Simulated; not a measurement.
# A decomposition energy, worked out: Hf3NbO2

These are results of DFT PBE, scalar-relativistic, plane waves, PAW, not measurements. All cells share a 420 eV cutoff and Γ-centred k meshes spaced at most about 0.3 Å⁻¹ (about 0.25 or finer for metals, 2π included). No spin polarisation.

Formation energies are uncorrected and refer to the elements' standard structures at the same level (O₂ as a molecule).

All energies are static (0 K, no zero-point motion). Spin–orbit coupling, which can matter for Hf, is left out. In Hf3NbO2 P6/mmm an odd number of electrons in the primitive cell allows no gap without spin; a larger cell or a magnetic state could open one. A magnetic state wasn't ruled out in cells without spin, among them Hf3NbO2 P6/mmm.

A trial structure of Hf3NbO2 (reached from: random cell; relaxed: space group P6/mmm (No. 191), a = 6.254 Å, c = 2.752 Å) has a formation energy of -1.173 eV/atom. At its composition the lowest mixture among the elements and 11 reference phases computed alike (others may be missing) consists of these:

```csv
phase,source,ΔE_f (eV/atom)
Hf (solid),element,-0.001
Nb (solid),element,0.000
HfO2 (P2_1/c),Materials Project,-3.461
```

The lowest database cell of Hf (-0.001) lies slightly below the reference, hence the non-zero entry.

Question: Write the balanced decomposition and find its energy per atom, per formula unit and per mole of formula units.

Answer: Balancing Hf, Nb and O gives Hf3NbO2 → 2 Hf + Nb + HfO2. The left side holds 6 atoms, and the products take 2/6 (Hf), 1/6 (Nb) and 3/6 (HfO2) of them. The mixture therefore lies at 2/6 × (-0.001) + 1/6 × (0.000) + 3/6 × (-3.461) = -1.731 eV/atom. The reaction energy is -1.731 − (-1.173) = -0.558 eV/atom. Times 6 atoms that is -3.348 eV per Hf3NbO2, and times 96.485 it is -323 kJ per mole of Hf3NbO2. Decomposition is downhill, so the trial structure is unstable against this mixture.
